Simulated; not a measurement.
# TlF: one input, then a changed one

The geometry is COD entry 1533290, unchecked; take it as a test cell. The listed cell was then made from it by scaling, straining or moving an atom.

First run: DFT, PBEsol, PAW with the program's default frozen-core files, scalar-relativistic.

Command: `dft run input.yaml --threads 1 --pin off --max-ram 2048MiB --backend cpu --events-out ev --progress --plain --runs-dir out` The run took 82 s on 1 thread of Arm Neoverse V1, on a shared host, peak memory 0.53 GiB.

```yaml
crystal:
  lattice:
    - [-1.902, 1.902, 3.06]
    - [1.902, -1.902, 3.06]
    - [1.902, 1.902, -3.06]
  atoms:
    - { symbol: Tl, position: [-0.00863822, 0.03876757, 0.00981895] }
    - { symbol: F, position: [0.510207, 0.53333503, 0.02885215] }
kpoints:
  mp_grid: { grid: [8, 8, 8] }
scf:
  occupations: { method: fermi_dirac, width: 0.02 }
hamiltonian:
  xc: pbesol
  pseudopotentials: { kind: paw }
output:
  forces: true
  stress: true
  efg: { contact_densities: true }
  write_density: true
  write_potential: true
  elf: true
  volumetric_format: npy
relax:
  f_tol: 0.01
  max_steps: 80
```


Spin–orbit coupling is left out, though it moves levels of the heavy atoms by tenths of an eV or more.

A second input differs as follows:

```diff
@@ -11,4 +11,6 @@
 scf:
   occupations: { method: fermi_dirac, width: 0.02 }
+  NELM: 60
+  max_iter: 80
 hamiltonian:
   xc: pbesol
@@ -18,8 +20,4 @@
   stress: true
   efg: { contact_densities: true }
-  write_density: true
-  write_potential: true
-  elf: true
-  volumetric_format: npy
 relax:
   f_tol: 0.01
```

What is wrong with it, and what does the program do?

The fault is a keyword of another program. The run refused before any iteration. The log ends:
```
Error: YAML parse error: error: line 13 column 3: unknown field `NELM`, expected one of max_iter, algorithm, n_extra_bands, self_checks, convergence, lower_state_search, omitted_lower_state_checks, lower_solution_reach, mixing, occupations, eigensolver, initial_density, exx
  --> <input>:13:3
   |
11 | scf:
12 |   occupations: { method: fermi_dirac, width: 0.02 }
13 |   NELM: 60
   |   ^ unknown field `NELM`, expected one of max_iter, algorithm, n_extra_bands, self_checks, convergence, lower_state_search, omitted_lower_state_checks, lower_solution_reach, mixing, occupations, eigensolver, initial_density, exx
14 |   max_iter: 80
15 | hamiltonian:
   |
```
